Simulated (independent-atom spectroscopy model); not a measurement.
Simulated for a thin specimen: atoms × partial cross section (first Born approximation, Dirac-Hartree-Slater continuum), single scattering, no white lines or giant resonances. Listed are K, p, d and f edges from 35 to 3200 eV; where a pair is split by more than 0.35 of the window only the lower edge is given, and overlap of windows is ignored. Conditions: 100 keV beam, collection semi-angle 10 mrad, window 100 eV.

Task: Every element of the compound shows at least one peak. Which elements are present, and in what ratio?

```
edge (eV)  relative intensity
       55               100.0
      161                 5.6
      532                 1.6
     1434                0.10
```

In this model the signal per atom, relative to the largest, is 1.00 for the peak at 55, 0.00784 for the peak at 532.

Result: SeO₂. Assignments: 55 Se M4,5, 161 Se M2,3, 532 O K, 1434 Se L3. Intensity over signal per atom gives Se 100.0/1.00 ≈ 100, O 1.6/0.00784 ≈ 200, in the ratio 1 : 2.
